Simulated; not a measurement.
FeTe₂:
```
CELL_PARAMETERS angstrom
      5.25737     0.00000     0.00000
      0.00000     6.25707     0.00000
      0.00000     0.00000     3.89561
ATOMIC_POSITIONS crystal
  Fe 0.00000 0.00000 0.00000
  Fe 0.50000 0.50000 0.50000
  Te 0.22755 0.36142 0.00000
  Te 0.27245 0.86142 0.50000
  Te 0.77245 0.63858 0.00000
  Te 0.72755 0.13858 0.50000
```

Relaxed with PBE. Special points in fractions of this cell's reciprocal vectors: Γ (0.000, 0.000, 0.000); X (0.500, 0.000, 0.000); S (0.500, 0.500, 0.000); Y (0.000, 0.500, 0.000); Z (0.000, 0.000, 0.500); U (0.500, 0.000, 0.500); R (0.500, 0.500, 0.500); T (0.000, 0.500, 0.500).

Task: List the band energies nearest the valence-band maximum at these points for the unnamed program at the PBE level (PAW).

Result: In eV from the valence-band maximum; about four levels below and three above (degenerate sets whole), none deeper than 8.9 eV; points with the same levels are listed once.

```json
[
 {"k": "Γ", "below": "-1.03 -0.93 -0.58 -0.28", "above": "0.40 1.22 2.31"},
 {"k": "X", "below": "-0.90 -0.90 -0.42 -0.42", "above": "1.08 1.08 1.69 1.69"},
 {"k": "S", "below": "-1.08 -1.08 -1.03 -1.03", "above": "0.50 0.50 1.60 1.60"},
 {"k": "Y", "below": "-0.93 -0.93 -0.60 -0.60", "above": "0.42 0.42 2.02 2.02"},
 {"k": "Z", "below": "-0.90 -0.90 -0.84 -0.84", "above": "0.68 0.68 0.96 0.96"},
 {"k": "U", "below": "-0.81 -0.81 -0.76 -0.76", "above": "0.47 0.47 1.27 1.27"},
 {"k": "R", "below": "-0.81 -0.81 -0.73 -0.73", "above": "0.81 0.81 1.33 1.33"},
 {"k": "T", "below": "-1.40 -1.40 -0.82 -0.82", "above": "0.07 0.07 1.29 1.29"}
]
```

Space group Pnnm. The workflow started from an entry of the Crystallography Open Database (COD). Whether it is the stable phase at ambient conditions was not checked. Symmetry was held in the PBE relaxation; whether a distortion lowers the energy is not shown. The workflow began spin-polarised and lost its moments. Spin–orbit coupling is left out wherever it is not named.

Potentials: the later of the program's two PAW sets.
